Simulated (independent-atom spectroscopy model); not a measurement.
## Angle-resolved photoemission from 0.44 nm MgF₂ on Si

Model calculation of the angle-resolved photoelectron peak ratio of a uniform film on a substrate, with effective attenuation lengths from TPP-2M inelastic mean free paths (nominal band gaps) corrected for elastic scattering by the single-scattering albedo, Dirac-Hartree-Slater cross sections, magic-angle geometry in the dipole approximation. Angles are from the surface normal. Film MgF₂ (2.79 g/cm³) on Si (2.33 g/cm³), photon energy 1486.7 eV, peaks Mg 1s (film) and Si 2s (substrate).

Attenuation lengths: 0.705 nm for the film peak in the film, 3.43 nm for the substrate peak in the film and 2.75 nm in the substrate.

The ratio is R = R∞·[1 − exp(−d/(L_f cos θ))]/exp(−d/(L_s cos θ)), with L_f and L_s the first two lengths and R∞ = 1.660 the ratio of the bulk signals, which holds the third.

| emission angle (°) | film/substrate ratio |
| --- | --- |
| 0 | 0.876 |
| 10 | 0.887 |
| 20 | 0.923 |
| 30 | 0.988 |
| 40 | 1.09 |
| 45 | 1.17 |
| 50 | 1.26 |
| 55 | 1.38 |
